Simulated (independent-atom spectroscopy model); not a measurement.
Calculated thin-foil intensities (RBEB ionisation, xraylib yields and rates) for an ideal detector. Only a fixed set of main lines is modelled (Kα, Kβ; from Sc Lℓ, Lη, Lα, Lβ1-4,6,15, Lγ1-3; from Gd Mα and Mβ, which are rough), and Siegbahn partners within 80 eV are merged at their weighted mean. Lines under 0.5 % are left out. Conditions: 200 keV beam, spectrum up to 20 keV.

**Question.** Every element of the compound shows at least one peak. Which elements are present, and in what ratio?

```tsv
energy (keV)	relative intensity
0.811	0.87
0.929	14.1
0.949	3.6
1.022	0.71
1.204	4.5
1.245	1.7
1.379	100.0
1.419	42.8
1.490	5.9
1.740	12.1
4.633	1.6
5.228	40.4
5.722	17.7
5.723	2.7
5.829	4.0
6.090	6.7
6.604	3.0
6.894	1.6
8.041	13.4
8.905	1.8
11.208	75.6
12.494	11.3
12.652	0.62
```

In this model the signal per atom, relative to the largest, is 0.984 for the peak at 0.929, 1.00 for the peak at 1.379, 0.849 for the peak at 1.740, 0.943 for the peak at 5.228.

**Answer.** Nd₃SiCuSe₇. Assignments: 0.811 Cu Lℓ, 0.929 Cu Lα1,2, 0.949 Cu Lβ1, 1.022 Cu Lβ3,4, 1.204 Se Lℓ, 1.245 Se Lη, 1.379 Se Lα1,2, 1.419 Se Lβ1, 1.490 Se Lβ3,4, 1.740 Si Kα1,2, 4.633 Nd Lℓ, 5.228 Nd Lα1,2, 5.722 Nd Lβ1, 5.723 Nd Lβ4, 5.829 Nd Lβ3, 6.090 Nd Lβ2,15, 6.604 Nd Lγ1, 6.894 Nd Lγ2,3, 8.041 Cu Kα1,2, 8.905 Cu Kβ1,3, 11.208 Se Kα1,2, 12.494 Se Kβ1,3, 12.652 Se Kβ2. Intensity over signal per atom gives Cu 14.1/0.984 ≈ 14, Se 100.0/1.00 ≈ 100, Si 12.1/0.849 ≈ 14, Nd 40.4/0.943 ≈ 43, in the ratio 1 : 7 : 1 : 3.
